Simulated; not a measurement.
MoPd:
```xyz
4
Lattice="1.3151 -5.2292 0.0000 1.3151 5.2292 0.0000 0.0000 0.0000 4.3040" Properties=species:S:1:pos:R:3 pbc="T T T"
Mo     1.3151    -1.8101     1.0760
Pd     1.3151    -4.5031     1.0760
Mo     1.3151     1.8101     3.2280
Pd     1.3151     4.5031     3.2280
```

Relaxed with PBEsol. Special points in fractions of this cell's reciprocal vectors: Γ (0.000, 0.000, 0.000); Y (-0.500, 0.500, 0.000); C0 (-0.266, 0.734, 0.000); Σ0 (0.266, 0.266, 0.000); Z (0.000, 0.000, 0.500); A0 (0.266, 0.266, 0.500); E0 (-0.266, 0.734, 0.500); T (-0.500, 0.500, 0.500); S (0.000, 0.500, 0.000); R (0.000, 0.500, 0.500).

### Question
List the band energies nearest the Fermi level at these points for PBEsol in a plane-wave PAW code.

### Answer
In eV from the Fermi level; about four levels below and three above (degenerate sets whole), none deeper than 8.9 eV; points with the same levels are listed once.

```
k                     below                above
--  -----------------------  -------------------
Γ   -1.78 -1.76 -1.56 -1.16       1.54 1.85 1.89
Y   -1.83 -1.65 -1.43 -1.32       1.00 1.96 2.12
C0  -2.27 -2.21 -1.76 -0.96       0.03 0.49 1.29
Z   -1.62 -1.62 -0.15 -0.15  0.64 0.64 1.58 1.58
A0  -0.63 -0.63 -0.35 -0.35  1.29 1.29 2.86 2.86
T   -1.79 -1.79 -1.60 -1.60  0.70 0.70 1.97 1.97
S   -2.45 -2.25 -1.38 -1.36       0.13 0.35 0.53
R   -1.65 -1.65 -0.72 -0.72  0.03 0.03 0.76 0.76
```

Space group Cmcm. The start of the workflow was typed in or built on a structure type; neither database checked (COD, Materials Project) lists it. Whether it is the stable phase at ambient conditions was not checked. The PBEsol relaxation kept the symmetry of its start; whether a distortion lowers the energy is not shown. The run is not spin-polarised. Scalar-relativistic: spin–orbit coupling is off unless named, which matters more the heavier the elements.

Potentials: the earlier of the program's two PAW sets. The files were generated under PBE; for other functionals the program regenerates the frozen cores, and for LDA and PBEsol the local potential too.
